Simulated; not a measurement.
Formation energies at 0 K from DFT-PBEsol with PAW potentials, against the elements in the same set-up, with no fitted corrections:

```json
[
 {"phase": "NaCl3, A15 (Cr3Si type)", "ΔH_f (eV/atom)": "-0.647"},
 {"phase": "NaCl, rock salt", "ΔH_f (eV/atom)": "-1.803"},
 {"phase": "Na3Cl, P4/mmm (Na on 1b, Na on 2h, Cl on 1a)", "ΔH_f (eV/atom)": "-0.779"}
]
```

Question: Is Na3Cl, P4/mmm (Na on 1b, Na on 2h, Cl on 1a) stable against these phases and the elements?

Answer: The lowest competing mixture is 0.50 NaCl + 0.50 Na (fractions of atoms) at -0.901 eV/atom, so it lies 123 meV/atom above it and would decompose. The full set behind this holds at least three quarters of the ordered compounds of these elements in the selection from the Crystallography Open Database that was checked; others could only raise this distance, not make the phase stable.

Standing as an ambient phase not checked: Na3Cl, P4/mmm (Na on 1b, Na on 2h, Cl on 1a); NaCl3, A15 (Cr3Si type). Unstable against distortion at this level: NaCl3, A15 (Cr3Si type). All cells were relaxed under the symmetry of their starts (and spin orders); stability against distortions was not tested throughout.

Potentials: the later of the program's two PAW sets.

Formation energies count from the lowest solids of the elements computed at the same level, not from gases.
